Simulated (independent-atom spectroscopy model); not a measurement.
Calculated: specular X-ray reflectivity by Parratt recursion with Névot-Croce roughness and Henke factors; no beam divergence or background; θ is the grazing angle of incidence, not 2θ. Photon energy 8047.8 eV (λ = 1.5406 Å).

Q: A film of TiN lies on Si (density 2.33 g/cm³, roughness 0.5 nm). What thickness, density and surface roughness give this curve?

(θ (°), log₁₀ R): (0.100, -0.02), (0.150, -0.03), (0.200, -0.05), (0.250, -0.12), (0.300, -0.29), (0.350, -0.68), (0.400, -1.47), (0.450, -2.21), (0.500, -1.87), (0.550, -1.87), (0.600, -2.15), (0.650, -2.71), (0.700, -3.45), (0.750, -3.04), (0.800, -2.83), (0.850, -2.89), (0.900, -3.20), (0.950, -3.84), (1.000, -4.53), (1.050, -3.86), (1.100, -3.64), (1.150, -3.69), (1.200, -3.99), (1.250, -4.68), (1.300, -5.81), (1.350, -4.65), (1.400, -4.38), (1.450, -4.41), (1.500, -4.68), (1.550, -5.31), (1.600, -7.05), (1.650, -5.43), (1.700, -5.10), (1.750, -5.09), (1.800, -5.31), (1.850, -5.81), (1.900, -6.61), (1.950, -6.12), (2.000, -5.80), (2.050, -5.76), (2.100, -5.92), (2.150, -6.29), (2.200, -6.74), (2.250, -6.68), (2.300, -6.45), (2.350, -6.41), (2.400, -6.53), (2.450, -6.78), (2.500, -7.07), (2.550, -7.15)

A: The curve was made with thickness 14.1 nm, density 4.67 g/cm³ and roughness 0.78 nm. In a fit the fringe spacing fixes the thickness, the fringe contrast, and the critical angle where the film's is the higher one, the density, and the decay at high angle the roughness. Three successive clear minima on this grid, from 1.6° to 2.2°, give λ/(2Δsin θ) ≈ 15 nm without a refraction correction.
